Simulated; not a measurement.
A: GeO₂ (rutile), a = b = 4.488 Å, c = 2.905 Å, α = β = γ = 90.00°
B: La$_{2}$O$_{3}$ (A-La2O3 type, space group P-3m1), a = b = 3.940 Å, c = 6.188 Å, α = β = 90.00°, γ = 120.00°
C: CdSiP₂ (chalcopyrite), a = b = 5.724 Å, c = 10.582 Å, α = β = γ = 90.00°
D: Zr (hcp, Mg type), a = b = 3.2313 Å, c = 5.1732 Å, α = β = 90.00°, γ = 120.00°

Scan: energy against volume (even scaling of the relaxed cell, symmetry kept). One method and one kind of scan serve all of them; meshes and ranges differ. All were relaxed with their symmetry unable to fall. La2O3 is run without spin polarisation. Relaxed CdSiP2 has the space group of a phase filed in the COD or a table of measured cells, and wasn't matched to it further. Zr is run without spin polarisation.

Question: Rank these by bulk modulus at fixed cell shape (fitted) (lowest first), as PBE (plane waves to 420 eV, PAW, scalar-relativistic) gives it.

Answer: C (74.6 GPa), D (93.8 GPa), B (118 GPa), A (211 GPa)

(Under strain, the slope of the energy per volume gives the stress and its curvature an elastic modulus.)
